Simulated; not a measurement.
**ZrSe: reading a single point**

```
Zr Se
1.0
     0.00000    2.75366    2.75366
     2.75366    0.00000    2.75366
     2.75366    2.75366    0.00000
Zr Se
1 1
Direct
  0.50000 0.50000 0.50000
  0.00000 0.00000 0.00000
```

Single point with PBE, no spin polarisation. Cutoff 420 eV, PAW datasets, 11×11×11 Γ-centred k mesh, fermi-dirac filling (width 0.0951 eV).

Stress: The pressure is -1.2 GPa (compression positive), so with the atoms held at these fractions the cell would first shrink.
Contacts: Zr–Se at 2.75 Å: least valence density 0.29 e/Å³ and ELF 0.19 there. Both are smooth PAW fields, read partly inside the augmentation spheres.
Electronic structure: It is a metal, with about 1.6 states/eV a cell as the mean within 0.25 eV of the Fermi level, mostly Zr d (86 %).
Charges: Bader charges in e: Zr +1.47, Se -1.47. In the mean Zr gives up most and Se takes most.

Origin: a known structure type with other elements, at an estimated volume, so it need not be a known compound. 

Timing: the run behind this (2 atoms in its input) took 11 s of wall time on one thread (processor not recorded). The program was a development build.
